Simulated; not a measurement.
Data:

SnS2:
```
CELL_PARAMETERS angstrom
      3.70227     0.00000     0.00000
     -1.85113     3.20626     0.00000
      0.00000     0.00000    13.97479
ATOMIC_POSITIONS crystal
  Sn 0.33333 0.66667 0.62500
  Sn 0.66667 0.33333 0.12500
  S  0.66667 0.33333 0.73079
  S  0.33333 0.66667 0.23079
  S  0.00000 0.00000 0.01921
  S  0.00000 0.00000 0.51921
```

This is the PBE-relaxed structure.

Task: All from plane-wave PAW PBE, unless another level is named. Give the smallest direct gap on the standard path.

Result: 1.73 eV.

Task: Predict the band gap.

Result: 1.50 eV (indirect).

Task: Next, the formation energy from the elements (no fitted shifts)?

Result: -0.39 eV/atom.

Task: Predict the conduction-band minimum.

Result: at M (3 equivalent valleys).

Task: Give the valence-band maximum.

Result: on the Γ–M line, 30 % of the way from Γ.

Task: Predict the weight of the valence-edge state by species (Voronoi cells).

Result: S 93 %, Sn 7 %.

Space group P6_3mc. The first step of the workflow began from a Materials Project structure, measured or hypothetical; the Crystallography Open Database copy checked does not list it. It is not the phase usual at ambient conditions (space group No. 164). The PBE relaxation kept the symmetry of its start; whether a distortion lowers the energy is not shown. A crystal of weakly bound layers computed without a dispersion correction: the cell and the soft elastic constants depend strongly on that. The references are the lowest solids computed at this level, not always the standard phases. Spin–orbit coupling is left out wherever it is not named.

Potentials: the later of the program's two PAW sets.
